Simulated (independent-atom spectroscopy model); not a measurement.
Calculated thin-foil intensities (RBEB ionisation, xraylib yields and rates) for an ideal detector. Only a fixed set of main lines is modelled (Kα, Kβ; from Sc Lℓ, Lη, Lα, Lβ1-4,6,15, Lγ1-3; from Gd Mα and Mβ, which are rough), and Siegbahn partners within 80 eV are merged at their weighted mean. Lines under 0.5 % are left out. Conditions: 200 keV beam, spectrum up to 10 keV.

Q: Every element of the compound shows at least one peak. Which elements are present, and in what ratio?

```tsv
energy (keV)	relative intensity
0.395	5.5
0.401	1.9
0.452	13.3
0.458	4.9
0.525	100.0
0.529	1.8
3.313	38.7
3.590	4.5
4.509	60.4
4.633	1.5
4.932	7.9
5.228	37.2
5.722	16.3
5.723	2.5
5.829	3.7
6.090	6.1
6.604	2.8
6.894	1.5
```

In this model the signal per atom, relative to the largest, is 1.00 for the peak at 4.509, 0.497 for the peak at 0.525, 0.961 for the peak at 3.313, 0.924 for the peak at 5.228.

A: K₂Nd₂Ti₃O₁₀. Assignments: 0.395 Ti Lℓ, 0.401 Ti Lη, 0.452 Ti Lα1,2, 0.458 Ti Lβ1, 0.525 O Kα1,2, 0.529 Ti Lβ3,4, 3.313 K Kα1,2, 3.590 K Kβ1,3, 4.509 Ti Kα1,2, 4.633 Nd Lℓ, 4.932 Ti Kβ1,3, 5.228 Nd Lα1,2, 5.722 Nd Lβ1, 5.723 Nd Lβ4, 5.829 Nd Lβ3, 6.090 Nd Lβ2,15, 6.604 Nd Lγ1, 6.894 Nd Lγ2,3. Intensity over signal per atom gives Ti 60.4/1.00 ≈ 60, O 100.0/0.497 ≈ 200, K 38.7/0.961 ≈ 40, Nd 37.2/0.924 ≈ 40, in the ratio 3 : 10 : 2 : 2.
